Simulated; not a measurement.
The relaxed structure here is a generated cell of MoS2: the first start was made by placing the elements on the sites of a structure type, and the end was not matched to a known phase here, so it may be hypothetical. Known forms of MoS2 include space group No. 160, 194.

A relaxed structure of MoS2. Space group Pn-3m (No. 224), AFLOW prototype A2B_cP6_224_b_a (C3, as in Cu2O). Calculation: r2SCAN (plane waves to 500 eV, PAW, scalar-relativistic).

Space group Pn-3m, origin choice 1 (No. 224); a = b = c = 5.1376 Å, α = β = γ = 90.00°

| atom | site | symmetry | x | y | z |
|---|---|---|---|---|---|
| S | 4c | .-3m | 0.7500 | 0.7500 | 0.7500 |
| Mo | 2a | -43m | 0.0000 | 0.0000 | 0.0000 |

```json
{
  "volume_per_atom": "22.60 Å³",
  "band_gap": "zero (metallic)",
  "Density of states at the Fermi level": "about 0.59 states/eV/atom (0.05 eV Fermi–Dirac broadening, 9×9×9 k-mesh)",
  "shortest_distances": "Mo–S 2.22 Å",
  "k-mesh": "9×9×9"
}
```

Band energies at high-symmetry points (eV from the Fermi level; labels of this space group; no spin-orbit coupling), from −5 eV up to 1.8 eV:

```csv
point,energies
Γ,-2.13 -2.13 -2.13 -1.82 -1.82 -1.82 -1.39 -1.39 -0.93 -0.93 -0.93
X,-4.48 -4.48 -4.13 -4.13 -2.44 -2.44 -2.28 -2.28 -0.41 -0.41 1.10 1.10 1.30 1.30
M,-4.51 -4.51 -4.21 -4.21 -3.04 -3.04 -2.37 -2.37 -0.38 -0.38 1.34 1.34 1.45 1.45
R,-4.54 -4.54 -4.54 -3.56 -3.56 -1.33 -1.33 -1.27 -1.27 -1.27 -0.12 -0.12 -0.12
```

The calculation was run without spin polarisation, so it does not rule out a magnetic state.

The run could not lose the symmetry of its start, so the end can be a saddle point.

All atoms sit on sites fixed by symmetry, so only the cell could relax.
